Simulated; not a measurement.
Question: Monolayer SrO (P-3m1 in the vacuum cell, 4 atoms; Sr with 4 neighbours, O with 4 neighbours) is relaxed with the unnamed program at the PBE level (PAW). What in-plane lattice and thickness result?

Answer: a = 4.171 Å; 2.59 Å between the outermost nuclei.

Band gap: 1.99 eV (indirect). Valence-band maximum: at K. Ionisation potential (Kohn–Sham): 3.30 eV. Electron affinity (Kohn–Sham): 1.31 eV. Electron effective mass, in the valley at Γ: 0.73 mₑ. Hole effective mass, in the valley at K: 1.9 mₑ. Electron effective mass with spin–orbit coupling, in the valley at Γ: 0.73 mₑ. Hole effective mass with spin–orbit coupling, in the valley at K: 1.9 mₑ. Gap with spin–orbit coupling: 1.98 eV.

The layer was typed in or built on a layer type; whether it exists free-standing was not checked. The cell was relaxed with PBE under the symmetry of its start; its stability against distortions is not shown here. Scalar-relativistic: spin–orbit coupling is off unless named, which matters more the heavier the elements.

Potentials: the later of the program's two PAW sets.
